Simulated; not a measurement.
TaN in the structure of its known ε phase: P-62m (No. 189), hP6; a = 5.179 Å, b = 5.179 Å, c = 2.896 Å, α = 90.00°, β = 90.00°, γ = 120.00°; N 3f (0.000, 0.607, 0.000); Ta 1a (0.000, 0.000, 0.000); Ta 2d (0.333, 0.667, 0.500). All values below come from PBEsol (plane waves to 420 eV, PAW, scalar-relativistic). Element references, the lowest calculated here: Ta (Im-3m), N (Pa-3); gases are represented by their molecular solids.

Total energies (eV/atom, σ → 0; comparable only within this code, potentials and settings):

| phase | E (eV/atom) |
|---|---|
| TaN (P-62m) | -5093.832 |
| Ta (Im-3m) | -9806.499 |
| N (Pa-3) | -378.482 |
| Ta4N5 (I4/m) | -4569.967 |

Question: What is the formation energy of this P-62m form of TaN from the elements?

Answer: E_f = -5093.832 − [1 × (-9806.499) + 1 × (-378.482)] / 2 = -1.34 eV/atom (-2.7 eV per formula unit).

A lower structure of this composition may exist. Known forms of TaN include this one (ε-TaN) and the rocksalt form (space group No. 225).

Static energies, no anion corrections, no zero-point energy. Values are rounded to 0.01 eV/atom. Not shown to be the ambient phase of their composition (a lower form may be missing, and a cell relaxed within its start's symmetry can be a saddle point): TaN (P-62m). Spin-orbit coupling is missing from these energies, which matters for elements this heavy. The compounds carry no spin polarisation.
